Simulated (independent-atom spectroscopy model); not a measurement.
Calculated: specular X-ray reflectivity by Parratt recursion with Névot-Croce roughness and Henke factors; no beam divergence or background; θ is the grazing angle of incidence, not 2θ. Photon energy 17479.3 eV (λ = 0.7093 Å).

Q: A film of CoSi₂ lies on Al₂O₃ (density 3.95 g/cm³, roughness 0.25 nm). What thickness, density and surface roughness give this curve?

| θ (°) | log₁₀ R |
| --- | --- |
| 0.09 | -0.01 |
| 0.13 | -0.05 |
| 0.17 | -0.95 |
| 0.21 | -1.82 |
| 0.25 | -2.03 |
| 0.29 | -2.27 |
| 0.33 | -2.72 |
| 0.37 | -2.96 |
| 0.41 | -2.99 |
| 0.45 | -3.21 |
| 0.49 | -3.58 |
| 0.53 | -3.65 |
| 0.57 | -3.66 |
| 0.61 | -3.89 |
| 0.65 | -4.21 |
| 0.69 | -4.20 |
| 0.73 | -4.20 |
| 0.77 | -4.45 |
| 0.81 | -4.75 |
| 0.85 | -4.69 |
| 0.89 | -4.69 |
| 0.93 | -4.96 |
| 0.97 | -5.25 |
| 1.01 | -5.14 |
| 1.05 | -5.14 |
| 1.09 | -5.44 |
| 1.13 | -5.72 |
| 1.17 | -5.57 |
| 1.21 | -5.58 |
| 1.25 | -5.91 |
| 1.29 | -6.20 |
| 1.33 | -5.99 |
| 1.37 | -6.01 |
| 1.41 | -6.39 |
| 1.45 | -6.68 |
| 1.49 | -6.41 |
| 1.53 | -6.45 |
| 1.57 | -6.88 |
| 1.61 | -7.17 |
| 1.65 | -6.84 |
| 1.69 | -6.88 |
| 1.73 | -7.38 |
| 1.77 | -7.68 |
| 1.81 | -7.26 |
| 1.85 | -7.32 |
| 1.89 | -7.91 |
| 1.93 | -8.19 |
| 1.97 | -7.69 |
| 2.01 | -7.76 |
| 2.05 | -8.46 |

A: The curve was made with thickness 12.8 nm, density 4.65 g/cm³ and roughness 0.37 nm. In a fit the fringe spacing fixes the thickness, the fringe contrast, and the critical angle where the film's is the higher one, the density, and the decay at high angle the roughness. Three successive clear minima on this grid, from 1.61° to 1.93°, give λ/(2Δsin θ) ≈ 13 nm without a refraction correction.
